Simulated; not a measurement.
# NdBeF2: competing structures

Level of theory: DFT PBE, scalar-relativistic, plane waves, PAW, and for the lanthanide a 4f-in-core norm-conserving potential. All cells share a 660 eV cutoff and Γ-centred k meshes spaced at most about 0.3 Å⁻¹ (about 0.25 or finer for metals, 2π included). No spin polarisation.

The zero of energy is the elements' standard structures at the same level (F₂ as a molecule); no fitted shifts are applied.

Temperature and zero-point effects are left out. Larger cells and other orderings weren't all tried, so the list isn't exhaustive. Weakly bound directions are ill-defined at this level, which has no dispersion term (P-6m2), and this can change margins and order among such cells. In P6/mmm at 23.4 Å³/atom, P6/mmm at 22.9 Å³/atom, P4/mmm at 23.8 Å³/atom, P4/mmm at 17.8 Å³/atom, P-6m2 an odd number of valence electrons (the lanthanide is held trivalent, its 4f shell in the core) allows no gap without spin; another valence of the lanthanide, a larger cell or a magnetic state could open one.

Invented guesses were relaxed alike, and ends that match in structure were merged. ΔE counts from the first row. Coordination counts F atoms around Be and Nd (those within 1.25 times the shortest such distance or 1.15 times the sum of covalent radii, 1.27 where that leaves under three; a plus sign parts nearer from farther groups; the shortest distance is added where it exceeds 1.18 times the sum of covalent radii). The ends were matched against large subsets of the Crystallography Open Database and the Materials Project, so a missing match doesn't prove that a structure is unreported.

| # | reached from | type and space group | atoms | Å³/atom | coordination | ΔE (meV/atom) | gap on mesh (eV) | in databases |
| --- | --- | --- | --- | --- | --- | --- | --- | --- |
| 1 | random cell | P6/mmm (No. 191) | 4 | 23.4 | Nd 6, Be 12 from 3.9 Å | 0 | 0.00 | no match |
| 2 | random cell | P6/mmm (No. 191) | 4 | 22.9 | Nd 2, Be 2 | 80 | 0.00 | no match |
| 3 | FeCuS2 type (P-4m2), changed on relaxing | P4/mmm (No. 123) | 4 | 23.8 | Nd 4, Be 8 from 3.2 Å | 183 | 0.00 | no match |
| 4 | YTmTe2 type (P4/mmm) | P4/mmm (No. 123) | 4 | 17.8 | Nd 2+4, Be 2+4 from 2.3 Å | 456 | 0.00 | no match |
| 5 | random cell | P-6m2 (No. 187) | 4 | 32.1 | Nd 6, Be 2 | 674 | 0.00 | no match |

The lowest: Space group P6/mmm (No. 191), hexagonal, a = 4.181 Å, c = 6.192 Å. Nd is surrounded by 6 F at 2.41 Å and 2 Be at 3.10 Å; Be is surrounded by 2 Nd at 3.10 Å; F has 3 F at 2.41 Å and 3 Nd at 2.41 Å. Its energy over the elements is −1.87 eV/atom. A negative formation energy is needed for stability but isn't enough: competing phases decide. An observed structure of this formula, if there is one, may be missing.

Space group P6/mmm (No. 191). a = 4.181 Å, b = 4.181 Å, c = 6.192 Å, α = 90.00°, β = 90.00°, γ = 120.00°
```csv
atom,site,symmetry,x,y,z
Nd,1a,6/mmm,0.0000,0.0000,0.0000
Be,1b,6/mmm,0.0000,0.0000,0.5000
F,2c,-6m2,0.3333,0.6667,0.0000
```

The second: Space group P6/mmm (No. 191), hexagonal, a = 3.704 Å, c = 7.704 Å. Nd has 2 F at 2.39 Å; Be has 2 F at 1.46 Å; F has 1 Be at 1.46 Å and 1 Nd at 2.39 Å. Counting F atoms around Be and Nd, the first has Nd 6, Be 12 from 3.9 Å and the second has Nd 2, Be 2. Cells relaxed within their symmetry can be saddle points. Some structure types and database cells were kept out of the candidates from the start, so a known form may be missing.

The lanthanide is trivalent by construction, without f bands, f moments or other valences. The reference runs of the other elements, and any phases without the lanthanide, used 420 eV, which shifts energies against them by under 10 meV/atom. The lanthanide's reference is the lowest of its hcp, dhcp and fcc cells.
